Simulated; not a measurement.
Method: PBEsol, scalar-relativistic; collinear spin; PAW, 420 eV, 8×8×8 k-mesh, Gaussian smearing of 0.05 eV; PAW files: the program's generated set soft_2.

A compound X3Mn has these computed properties.

| Item | Value |
| --- | --- |
| Space group | Pm-3m (No. 221) |
| Conventional cell | a = 4.764 Å, b = 4.764 Å, c = 4.764 Å, α = 90.00°, β = 90.00°, γ = 90.00° |
| Volume | 27.04 Å³/atom |
| Band gap | zero (metallic) |
| Density of states at the Fermi level | 1.3 states/(eV·atom) |
| Magnetic state | ferromagnetic (the only order tried) |
| Site spin moments | Mn 3.97 μB |
| Spin moment of the cell | 3.89 μB |
| f electrons (orthogonalised atomic orbitals) | X 0.53 |
| Formation energy from the elements (0 K, uncorrected) | 0.38 eV/atom (unstable against the elements) |
| Bulk modulus (Birch–Murnaghan) | 65 GPa |
| Pressure derivative B0′ | 4.0 |

Sites: X on 3c, Mn on 1a.

Task: Which element is X?
A. Ra
B. Ac
C. Pa
D. Th

Result: D. X is Th, so the compound is Th3Mn.

The cell came from substitution into a structure type; no database entry of this phase was matched, which doesn't show that none exists.

Scalar-relativistic only: spin–orbit splittings of the heavy atoms' levels are missing. The run wasn't fully tested for a lower electronic state. Site moments are of spin, integrated over atomic spheres. Only parallel moments were tried, so the real magnetic order may be another.

Cost: 5 of the runs behind this (inputs of 4 atoms) took 11 to 24 s of wall time each (median 11 s), on 4 threads (processor not recorded). The program was a development build.
